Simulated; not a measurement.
# Structure search for TeF4

Computed with DFT PBE, scalar-relativistic, plane waves, PAW. All cells share a 420 eV cutoff and Γ-centred k meshes spaced at most about 0.3 Å⁻¹ (about 0.25 or finer for metals, 2π included). No spin polarisation.

Formation energies are uncorrected and refer to the elements' standard structures at the same level (F₂ as a molecule).

Temperature and zero-point effects are left out. Larger cells and other orderings weren't all tried, so the list isn't exhaustive. No dispersion correction is applied, so the spacing and binding between layers, chains or molecules are poorly described (I-43m, Cmmm, P-43m, I4/m, P6/mmm at 19.4 Å³/atom), and this can change margins and order among such cells. These runs have no spin–orbit coupling, which can matter for Te. Kohn–Sham gaps at this level usually fall short of measured ones. The missing spin–orbit coupling can work the other way here. The zero gap of Pm-3m, P6/mmm at 19.4 Å³/atom may come from the functional, which often closes small gaps. The reference form of Te is held partly by dispersion forces, which this level lacks.

Invented guesses were relaxed alike, and ends that match in structure were merged. ΔE counts from the first row. Coordination counts F atoms around Te (those within 1.25 times the shortest such distance or 1.15 times the sum of covalent radii; a plus sign parts nearer from farther groups). The ends were matched against large subsets of the Crystallography Open Database and the Materials Project, so a missing match doesn't prove that a structure is unreported.

| # | reached from | type and space group | atoms | Å³/atom | coordination | ΔE (meV/atom) | gap on mesh (eV) | in databases | checks |
| --- | --- | --- | --- | --- | --- | --- | --- | --- | --- |
| 1 | SiF4 type (I-43m) | I-43m (No. 217) | 5 | 17.2 | Te 4 | 0 | 2.68 | no match | imaginary modes on a 2×2×2 q mesh (to 146i cm⁻¹) |
| 2 | YbGa4 type (C2/m), changed on relaxing | Cmmm (No. 65) | 5 | 17.7 | Te 2+4 | 31 | 1.13 | no match | imaginary modes on a 2×2×2 q mesh (to 398i cm⁻¹) |
| 3 | SnI4 type (P-43m) | P-43m (No. 215) | 5 | 22.8 | Te 4 | 65 | 3.74 | no match | imaginary modes on a 2×2×2 q mesh (to 132i cm⁻¹) |
| 4 | YbAu4 type (I4/m) | I4/m (No. 87) | 5 | 17.5 | Te 8 | 242 | 3.41 | no match | - |
| 5 | random cell | P6/mmm (No. 191) | 5 | 15.5 | Te 8 | 321 | 1.18 | no match | - |
| 6 | random cell | Pm-3m (No. 221) | 5 | 15.1 | Te 6 | 423 | 0.00 | no match | - |
| 7 | random cell | P6/mmm (No. 191) | 5 | 19.4 | Te 2 | 1307 | 0.00 | no match | - |

The lowest: Space group I-43m (No. 217), cubic, a = 5.564 Å. Around Te lie 4 F at 2.00 Å; F is surrounded by 1 Te at 2.00 Å. Its energy over the elements is −1.861 eV/atom. A negative formation energy is needed for stability but isn't enough: competing phases decide. The Crystallography Open Database (COD) lists this formula in space group No. 19, and no cell compared here matches those entries.

```cif
data_structure
_symmetry_space_group_name_H-M 'I-43m'
_symmetry_Int_Tables_number 217
_cell_length_a 5.5640
_cell_length_b 5.5640
_cell_length_c 5.5640
_cell_angle_alpha 90.000
_cell_angle_beta 90.000
_cell_angle_gamma 90.000
_cell_volume 172.25
loop_
_atom_site_label
_atom_site_type_symbol
_atom_site_symmetry_multiplicity
_atom_site_Wyckoff_symbol
_atom_site_fract_x
_atom_site_fract_y
_atom_site_fract_z
_atom_site_occupancy
Te1 Te 2 a 0.00000 0.00000 0.00000 1
F1 F 8 c 0.29258 0.70742 0.29258 1
```

The second: Space group Cmmm (No. 65), orthorhombic, a = 6.284 Å, b = 7.857 Å, c = 3.583 Å. Around Te lie 2 F at 1.99 Å and 4 F at 2.21 Å; F on a site of symmetry m2m is surrounded by 1 Te at 1.99 Å; around F on a site of symmetry 2mm lie 2 Te at 2.21 Å. Counting F atoms around Te, the first has Te 4 and the second has Te 2+4. Cells relaxed within their symmetry can be saddle points.

```
CELL_PARAMETERS angstrom
3.14201 -3.92840 0.00000
3.14201 3.92840 0.00000
0.00000 0.00000 3.58257
ATOMIC_POSITIONS crystal
Te 0.00000 0.00000 0.00000
F 0.74670 0.25330 0.00000
F 0.25330 0.74670 0.00000
F 0.79271 0.79271 0.50000
F 0.20729 0.20729 0.50000
```

Some candidate types were left out of the draw beforehand, so a known form may be missing.
